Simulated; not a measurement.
The relaxed structure here is a generated cell of ScAu: the first start was made by a random draw of sites in a space group, and the end was not matched to a known phase here, so it may be hypothetical.

One stationary structure of ScAu. Space group R32 (No. 155). Computed with PBE (plane waves to 420 eV, PAW, scalar-relativistic).

```xyz
6
Lattice="3.9199 2.2632 2.5672 -3.9199 2.2632 2.5672 0.0000 -4.5264 2.5672" Properties=species:S:1:pos:R:3 pbc="T T T"
Au     0.5918     2.2632     2.5672
Au    -2.2559    -0.6191     2.5672
Au     1.6641    -1.6441     2.5672
Sc    -2.1709     2.2632     2.5672
Sc    -0.8745    -3.0117     2.5672
Sc     3.0454     0.7485     2.5672
```

For ScAu, the volume per atom is 22.77 Å³ and the band gap comes out as zero (metallic). The density of states at the Fermi level is about 1.1 states/eV/atom (0.05 eV Fermi–Dirac broadening, 9×9×9 k-mesh) and the shortest distances comes out as Au–Sc 2.76 Å; Au–Au 2.85 Å; Sc–Sc 2.97 Å. The k-mesh comes out as 9×9×9.

Band energies at high-symmetry points (eV from the Fermi level; labels of this space group; no spin-orbit coupling), from −5 eV up to 1.6 eV:

```json
[
 {"point": "Γ", "energies": "-4.82 -4.82 -4.77 -4.77 -4.42 -4.09 -4.06 -3.98 -3.65 -3.65 -3.30 -3.30 -2.08 -2.08 -0.66 -0.35 0.01 0.01 0.39 0.73 0.73 0.91 1.26 1.26"},
 {"point": "L", "energies": "-4.84 -4.69 -4.53 -4.52 -4.34 -4.27 -4.12 -3.98 -3.67 -3.55 -3.40 -3.34 -1.41 -0.65 -0.13 0.04 0.24 0.29 0.45 1.11 1.34 1.36"},
 {"point": "T", "energies": "-4.95 -4.85 -4.85 -4.45 -4.45 -4.35 -4.20 -4.20 -4.14 -3.75 -3.52 -3.52 -3.32 -3.32 -1.17 -1.13 -1.10 -1.10 -0.21 -0.12 0.47 0.47 0.98 1.45"},
 {"point": "P0", "energies": "-4.99 -4.90 -4.90 -4.67 -4.58 -4.40 -4.32 -4.10 -4.06 -3.86 -3.67 -3.38 -3.32 -2.46 -2.35 -1.83 -1.33 -0.23 0.11 0.14 0.61 0.66 1.12"},
 {"point": "P2", "energies": "-4.99 -4.90 -4.90 -4.67 -4.58 -4.40 -4.32 -4.10 -4.06 -3.86 -3.67 -3.38 -3.32 -2.46 -2.35 -1.83 -1.33 -0.23 0.11 0.14 0.61 0.66 1.12"},
 {"point": "F", "energies": "-4.99 -4.98 -4.60 -4.59 -4.30 -4.24 -4.19 -4.10 -3.81 -3.67 -3.61 -3.42 -3.10 -2.35 -2.14 -0.59 0.23 0.25 0.35 0.86 0.90 1.07"}
]
```

The run was done without spin polarisation, so magnetic order was not tested.

The run could not lose the symmetry of its start: the end is stationary, and may be a saddle point rather than a minimum.
